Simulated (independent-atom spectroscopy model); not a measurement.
**Ho₂AlGe₃: ion backscattering**

Material: Ho₂AlGe₃, density 7.568 g/cm³ (from a DFT-relaxed cell). Calculated for a thin film: kinematic factor at the mean atomic weight, Rutherford cross section in the laboratory frame with L'Ecuyer screening, area = atoms × cross section. Energy loss, isotope splitting and nuclear resonances are left out, resolution is ideal, and atoms about as light as the ion give no peak.

Input settings:

```yaml
task: "rbs"
elements: ["Ho", "Al", "Ge"]
counts: [2, 1, 3]
density: 7.568   # g/cm^3
ion: "He"
ion_energy: 2.0   # MeV
scattering_angle: 120   # deg
```

Conditions: 2 MeV ⁴He ions, scattering angle 120°.

```
energy (keV)  assignment  relative intensity  kinematic factor  cross section (b/sr)
        1277          Al                 1.9            0.6384                 0.379
        1695          Ge                34.4            0.8475                  2.34
        1860          Ho               100.0            0.9298                  10.2
```

Problem. How do the shares of the listed intensity compare with the atomic fractions?

Solution. Ho: 73.4 % of the intensity, 33.3 % of the atoms; Ge: 25.3 % of the intensity, 50.0 % of the atoms; Al: 1.4 % of the intensity, 16.7 % of the atoms. The Rutherford cross section grows roughly as Z².
